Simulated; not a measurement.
GdN (rock salt, space group No. 225) at seven volumes, PBEsol (plane waves, PAW), scaled uniformly. One row is withheld.

| V (Å³/atom) | P (GPa) |
|---|---|
| 13.569 | 18.14 |
| 14.017 | 11.17 |
| 14.464 | 5.15 |
| 14.911 | 0.00 |
| 15.359 | -4.43 |
| 15.806 | -8.24 |
| 16.253 | ? |

### Question
Fit the shown pressures and predict the withheld one.

### Answer
P = (3/2)B₀(x^(7/2) − x^(5/2))[1 + (3/4)(B′ − 4)(x − 1)] with x = (V₀/V)^(2/3). Least squares on the six rows gives V₀ = 14.912 Å³/atom, B₀ = 159 GPa, B′ = 4.01. At V = 16.253, x = 0.9442 and P = -11.52 GPa. The run itself gave -11.50 GPa.

Space group Fm-3m (rock salt). The cell was relaxed with PBEsol under the symmetry of its start. Spin order of the final state: ferromagnetic, chosen from 3 collinear starts compared on coarse meshes (ties went to the first, and starts can fall back to one state), not a proven ground state. The 4f shell is in the valence, and the state reached may lie above the lowest one. No Hubbard U is applied. Spin–orbit coupling is left out wherever it is not named.

Potentials: the later of the program's two PAW sets.
